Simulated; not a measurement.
## The Se–S system

These are results of DFT PBE, scalar-relativistic, plane waves, PAW, not measurements. All cells share a 420 eV cutoff and Γ-centred k meshes spaced at most about 0.3 Å⁻¹ (about 0.25 or finer for metals, 2π included). No spin polarisation.

The zero of energy is the elements' standard structures at the same level; no fitted shifts are applied.

Temperature and zero-point effects are left out. Weakly bound directions are ill-defined at this level, which has no dispersion term (SeS C2, Se2S3 P321). Kohn–Sham gaps at this level usually fall short of measured ones. The reference forms of S and Se are held partly by dispersion forces, which this level lacks.

Database cells and invented structures were relaxed alike (other known phases may be missing); the table has the lowest at each composition. The lowest database cell of S (-0.001) lies slightly below the reference, and the hull starts from that value.

| phase | lowest structure | reached from | V (Å³/atom) | ΔE_f (eV/atom) | above hull (eV/atom) | gap on mesh (eV) |
| --- | --- | --- | --- | --- | --- | --- |
| Se3S | Im-3m (No. 229) | anti-GeP3 type (R-3m), changed on relaxing | 21.4 | 0.289 | 0.289 | 0.00 |
| Se3S2 | R-3m (No. 166) | anti-tetradymite type (R-3m) | 20.5 | 0.334 | 0.334 | 0.00 |
| SeS | C2 (No. 5) | random cell with space group C2 | 37.8 | 0.041 | 0.042 | 1.43 |
| Se3S4 | R-3m (No. 166) | anti-Sn4As3 type (R-3m) | 19.6 | 0.411 | 0.412 | 0.00 |
| Se2S3 | P321 (No. 150) | La2O3 type (P321) | 28.4 | 0.498 | 0.499 | 0.00 |
| SeS4 | P-43m (No. 215) | SnI4 type (P-43m) | 20.3 | 0.802 | 0.803 | 0.00 |

No compound lies below the elements; the nearest is SeS at 0.041 eV/atom.

SeS in this cell would release 42 meV/atom by parting into 50.0 % Se + 50.0 % S (shares of atoms). Se3S in this cell would release 289 meV/atom by parting into 75.0 % Se + 25.0 % S (shares of atoms). Se3S2 in this cell would release 0.33 eV/atom by parting into 60.0 % Se + 40.0 % S (shares of atoms). Some structure types and database cells were kept out of the candidates from the start, so a known form may be missing.
